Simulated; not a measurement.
TePb (rock salt, Fm-3m) under volume change, DFT-LDA with PAW potentials, scaled uniformly.

| V (Å³/atom) | E − E(relaxed) (meV/atom) | P (GPa) | gap on the k-mesh (eV) |
|---|---|---|---|
| 29.545 | 47.7 | 5.71 | 0.33 |
| 30.519 | 20.0 | 3.48 | 0.42 |
| 31.493 | 4.7 | 1.59 | 0.50 |
| 32.467 | 0.0 | 0.00 | 0.57 |
| 33.441 | 4.2 | -1.35 | 0.63 |
| 34.415 | 16.0 | -2.49 | 0.69 |
| 35.389 | 34.2 | -3.46 | 0.74 |

Problem. What does a third-order Birch–Murnaghan fit give for V₀, B₀ and B′?

Solution. V₀ = 32.47 Å³/atom, B₀ = 48.8 GPa, B′ = 4.5.

Problem. How does the gap respond to pressure near equilibrium?

Solution. dE_g/d ln V ≈ 2.2 eV, so dE_g/dP = −(dE_g/d ln V)/B₀ ≈ -46 meV/GPa (for the gap sampled on this mesh).

The LDA relaxation kept the symmetry of its start; of distortions, only those at the zone centre were tested. Spin–orbit coupling is left out wherever it is not named.

Potentials: the later of the program's two PAW sets.
